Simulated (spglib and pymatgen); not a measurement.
Space group P4/nmm, origin choice 1 (No. 129); a = 4.049 Å, b = 4.049 Å, c = 6.963 Å, α = 90.00°, β = 90.00°, γ = 90.00°

| atom | site | symmetry | x | y | z |
|---|---|---|---|---|---|
| La | 2c | 4mm | 0.5000 | 0.0000 | 0.2300 |
| S | 2c | 4mm | 0.0000 | 0.5000 | 0.3487 |
| F | 2a | -4m2 | 0.0000 | 0.0000 | 0.0000 |

### Question
Compute the powder pattern for Cu Kα radiation (λ = 1.54184 Å).

### Answer
Simulated powder pattern, Cu Kα, λ = 1.54184 Å (kinematic, ideal powder, no thermal factors, no anomalous dispersion; the 30 strongest lines at most, above 1 %, up to 2θ = 90°):

```json
[
 {"2θ (°)": "12.71", "d (Å)": "6.963", "I/Imax (%)": "3.2", "hkl": "(001)"},
 {"2θ (°)": "25.45", "d (Å)": "3.500", "I/Imax (%)": "100", "hkl": "(101)"},
 {"2θ (°)": "25.59", "d (Å)": "3.481", "I/Imax (%)": "33", "hkl": "(002)"},
 {"2θ (°)": "31.24", "d (Å)": "2.863", "I/Imax (%)": "59", "hkl": "(110)"},
 {"2θ (°)": "33.85", "d (Å)": "2.648", "I/Imax (%)": "2.3", "hkl": "(111)"},
 {"2θ (°)": "33.96", "d (Å)": "2.640", "I/Imax (%)": "18", "hkl": "(102)"},
 {"2θ (°)": "40.81", "d (Å)": "2.211", "I/Imax (%)": "66", "hkl": "(112)"},
 {"2θ (°)": "44.77", "d (Å)": "2.024", "I/Imax (%)": "34", "hkl": "(200)"},
 {"2θ (°)": "45.02", "d (Å)": "2.014", "I/Imax (%)": "35", "hkl": "(103)"},
 {"2θ (°)": "50.63", "d (Å)": "1.803", "I/Imax (%)": "1.9", "hkl": "(113)"},
 {"2θ (°)": "52.20", "d (Å)": "1.752", "I/Imax (%)": "29", "hkl": "(211)"},
 {"2θ (°)": "52.28", "d (Å)": "1.750", "I/Imax (%)": "19", "hkl": "(202)"},
 {"2θ (°)": "52.58", "d (Å)": "1.741", "I/Imax (%)": "3.8", "hkl": "(004)"},
 {"2θ (°)": "57.36", "d (Å)": "1.606", "I/Imax (%)": "7.4", "hkl": "(212)"},
 {"2θ (°)": "57.64", "d (Å)": "1.599", "I/Imax (%)": "6.5", "hkl": "(104)"},
 {"2θ (°)": "62.44", "d (Å)": "1.487", "I/Imax (%)": "4.3", "hkl": "(114)"},
 {"2θ (°)": "65.17", "d (Å)": "1.431", "I/Imax (%)": "11", "hkl": "(220)"},
 {"2θ (°)": "65.37", "d (Å)": "1.428", "I/Imax (%)": "23", "hkl": "(213)"},
 {"2θ (°)": "71.16", "d (Å)": "1.325", "I/Imax (%)": "5.8", "hkl": "(301)"},
 {"2θ (°)": "71.23", "d (Å)": "1.324", "I/Imax (%)": "7.7", "hkl": "(222)"},
 {"2θ (°)": "71.48", "d (Å)": "1.320", "I/Imax (%)": "5.8", "hkl": "(204)"},
 {"2θ (°)": "71.67", "d (Å)": "1.317", "I/Imax (%)": "9.5", "hkl": "(105)"},
 {"2θ (°)": "74.05", "d (Å)": "1.280", "I/Imax (%)": "10", "hkl": "(310)"},
 {"2θ (°)": "75.81", "d (Å)": "1.255", "I/Imax (%)": "5.8", "hkl": "(214)"},
 {"2θ (°)": "79.82", "d (Å)": "1.202", "I/Imax (%)": "18", "hkl": "(312)"},
 {"2θ (°)": "82.72", "d (Å)": "1.167", "I/Imax (%)": "6.1", "hkl": "(303)"},
 {"2θ (°)": "84.43", "d (Å)": "1.147", "I/Imax (%)": "2.7", "hkl": "(205)"},
 {"2θ (°)": "88.12", "d (Å)": "1.109", "I/Imax (%)": "7.0", "hkl": "(321)"},
 {"2θ (°)": "88.42", "d (Å)": "1.106", "I/Imax (%)": "3.4", "hkl": "(224)"},
 {"2θ (°)": "88.60", "d (Å)": "1.104", "I/Imax (%)": "12", "hkl": "(215)"}
]
```

Structure: Materials Project mp-5394, relaxed with DFT. (spglib and pymatgen; tolerance 0.01 Å.)
